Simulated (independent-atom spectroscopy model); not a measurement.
# Mn₂Sn: electron backscattering and penetration

Material: Mn₂Sn, density 8.307 g/cm³ (from a cell in the Crystallography Open Database). Monte Carlo simulation with 6000 electron tracks, free-atom Dirac elastic cross sections and the Joy-Luo stopping power; no straggling, secondaries or channelling.

Beam tilt 0° from the normal.

```tsv
beam (keV)	backscatter coefficient	mean exit energy / beam energy	depth holding 99 % of tracks (nm)	median deposition depth (nm)	radius holding 90 % of exits (nm)
3	0.33	0.70	59	18	29
10	0.34	0.71	360	110	200
15	0.35	0.71	710	210	390
```

Run: 0.74 s of CPU time on 1 thread of Intel(R) Xeon(R) Processor @ 2.60GHz (shared host), peak memory 0.87 GiB.
